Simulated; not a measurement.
CoCl$_{2}$ in space group R-3m (No. 166; Co on 3a, Cl on 6c) under volume change, r²SCAN+D4 in a plane-wave PAW code, shape and atoms relaxed at each volume.

```
V (Å³/atom)  E − E(relaxed) (meV/atom)  P (GPa)  gap on the k-mesh (eV)
-----------  -------------------------  -------  ----------------------
18.983                            15.5     3.14                    1.46
19.609                             6.1     1.78                    1.49
20.235                             1.3     0.73                    1.52
20.861                             0.0     0.00                    1.54
21.486                             1.0    -0.48                    1.56
22.112                             3.5    -0.81                    1.57
22.738                             6.7    -0.93                    1.58
```

Q: What does a third-order Birch–Murnaghan fit give for V₀, B₀ and B′?

A: V₀ = 20.87 Å³/atom, B₀ = 19.8 GPa, B′ = 12.1.

Q: How does the gap respond to pressure near equilibrium?

A: dE_g/d ln V ≈ 0.6 eV, so dE_g/dP = −(dE_g/d ln V)/B₀ ≈ -32 meV/GPa (for the gap sampled on this mesh).

The workflow started from a Materials Project entry (that database holds measured and hypothetical structures alike); the Crystallography Open Database files this formula in space group No. 166, but the cells were not matched. Whether it is the stable phase at ambient conditions was not checked. Symmetry was held in the r²SCAN+D4 relaxation; its stability against distortions is not shown here. The final state is ferromagnetic, the only order run, not a proven ground state. The cell computed holds one magnetic atom, so no antiferromagnetic order was within reach. Other orbital occupations within this spin state were not tried. No Hubbard U is applied.

Potentials: the later of the program's two PAW sets.
